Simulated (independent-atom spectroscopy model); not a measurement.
Model calculation of the angle-resolved photoelectron peak ratio of a uniform film on a substrate, with effective attenuation lengths from TPP-2M inelastic mean free paths (nominal band gaps) corrected for elastic scattering by the single-scattering albedo, Dirac-Hartree-Slater cross sections, magic-angle geometry in the dipole approximation. Angles are from the surface normal. Film ZnSe (5.24 g/cm³) on Si (2.33 g/cm³), photon energy 1486.7 eV, peaks Zn 2p3/2 (film) and Si 2s (substrate).

Attenuation lengths: 0.878 nm for the film peak in the film, 2.06 nm for the substrate peak in the film and 2.75 nm in the substrate.

Problem. The model is R = R∞·[1 − exp(−d/(L_f cos θ))]/exp(−d/(L_s cos θ)), with L_f and L_s the lengths of the film and substrate peaks in the film, and R∞ = 2.768 the ratio of the two bulk signals. How thick is the film?

| emission angle (°) | film/substrate ratio |
| --- | --- |
| 0 | 3.69 |
| 10 | 3.75 |
| 20 | 3.94 |
| 30 | 4.30 |
| 40 | 4.92 |
| 45 | 5.39 |
| 50 | 6.03 |
| 55 | 6.93 |

Solution. d = 1.2 nm. At normal emission 1 − exp(−d/L_f) = 0.745 and exp(−d/L_s) = 0.559, which gives R ≈ 3.69.
